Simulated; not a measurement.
input.yaml:

```yaml
crystal:
  lattice:
    - [-0.0183896288, 3.6779257621, 3.6779257621]
    - [3.6595361333, 0.0, 3.6595361333]
    - [3.6779257621, 3.6779257621, -0.0183896288]
  atoms:
    - { symbol: Ra, position: [0.0, 0.0, 0.0] }
    - { symbol: Au, position: [0.5, 0.5, 0.5] }
    - { symbol: Au, position: [0.25, 0.25, 0.25] }
    - { symbol: Au, position: [0.75, 0.75, 0.75] }
basis:
  ecutwfc: 600
  ecutrho_ratio: 5
kpoints:
  mp_grid: { grid: [8, 8, 8] }
hamiltonian:
  xc: pbesol
scf:
  occupations: { method: gaussian, width: 0.05 }
output:
  forces: true
  stress: true
  eigenvalues: true
```

The structure was built from a prototype; whether the compound forms in it isn't claimed.

The output:

```
Pseudopotentials: kind: paw
Pseudopotential: Ra, paw, valence charge 20, recommended cutoff 540 eV (normal), Ra.paw
Pseudopotential: Au, paw, valence charge 19, recommended cutoff 420 eV (normal), Au.paw
Crystal: 4 atoms, lattice volume = 99.501 Å³
Basis set: ecut = 600 eV, 3327 PW (Γ), exchange–correlation on 96×96×96 points (8 copies of the dense FFT grid, shifted against one another)
Bands: 47, of which v1, the nominal top of the filled ones, is band 39 counted from 1 (38 counted from 0)
Symmetry: 8 space group operations
Space group: Immm (ITA 71), of the structure as read, at distance tolerance 4.6e-5 Å
k-points: 95 of 512
Initial density: superposition of atomic densities (chi_scale 0.1, normalization cell, long waves kept (reshape's long-wave potential 0.00 eV rms))
Initial wavefunctions: pseudopotential atomic-orbital guess
Functional: x = pbesol(κ = 0.804, μ = 0.12346), c = pbesol(β = 0.046)
```

SCF trace (energy estimate counted from the last row):
| iteration | ΔE (eV) | density residual (eV) |
| --- | --- | --- |
| 1 | -15.942 | 8.88e1 |
| 2 | -5.034 | 2.16e1 |
| 3 | -0.955 | 3.01e0 |
| 4 | -0.038 | 1.67e-1 |
| 5 | -3.3e-03 | 1.30e-2 |
| 6 | -8.1e-04 | 3.16e-3 |
| 7 | 1.0e-04 | 1.11e-4 |
| 8 | 1.3e-04 | 3.86e-6 |
| 9 | 0.000 | 1.24e-7 |
| 10 | 0.000 | 8.95e-9 |

```
SCF 1 converged in 10 iterations: F = -54207.240206 eV  dr2 = 8.95e-9
SCF converged after 10 iterations
Free energy (F): -54207.240206 eV
E sigma→0 (E₀):  -54207.239006 eV
Entropy (-TS):   -0.002400 eV (-0.600 meV/atom)
Fermi energy:    14.538422 eV
--- Forces (eV/Å), atoms counted from 1 ---
  atom   1  Ra     0.00000000     0.00000000     0.00000000
  atom   2  Au     0.00000000     0.00000000     0.00000000
  atom   3  Au     0.00000000     0.07752903     0.00000000
  atom   4  Au     0.00000000    -0.07752903     0.00000000
--- Stress (GPa, compression-positive) ---
        0.004584       0.000000       0.132602
        0.000000       0.004733       0.000000
        0.132602       0.000000       0.004584
  P = ⅓ Tr σ = 0.0046 GPa (0.046 kbar)
```

In short (PBEsol): pressure 0.0 GPa, gap on the mesh zero (metallic), largest force component 0.078 eV/Å.

Spin–orbit coupling, which matters for such heavy elements, is left out.

Time and hardware: of two timed runs behind this (PBEsol single point; inputs of 4 atoms), the shorter took 18 s of wall time and the longer 23 s, on 4 threads (processor not recorded). The program was a development build.
